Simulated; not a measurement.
As2Pt in space group Pa-3 (No. 205; Pt on 4a, As on 8c) at seven volumes, the unnamed program at the PBEsol level (PAW), atoms relaxed at each in a fixed cubic cell. One row is withheld.

```
V (Å³/atom)  P (GPa)
-----------  -------
16.219         18.59
16.754         11.25
17.289          5.12
17.824          0.00
18.358         -4.27
18.893             ?
19.428        -10.78
```

**Question.** Fit the shown pressures and predict the withheld one.

**Answer.** Third-order Birch–Murnaghan: P = (3/2)B₀(x^(7/2) − x^(5/2))[1 + (3/4)(B′ − 4)(x − 1)] with x = (V₀/V)^(2/3). Least squares on the six rows gives V₀ = 17.824 Å³/atom, B₀ = 155.4 GPa, B′ = 5.03. At V = 18.893, x = 0.9619 and P = -7.82 GPa. The run itself gave -7.83 GPa.

Symmetry was held in the PBEsol relaxation. The run is not spin-polarised. Scalar-relativistic: spin–orbit coupling is off unless named, which matters more the heavier the elements.

Potentials: the later of the program's two PAW sets.
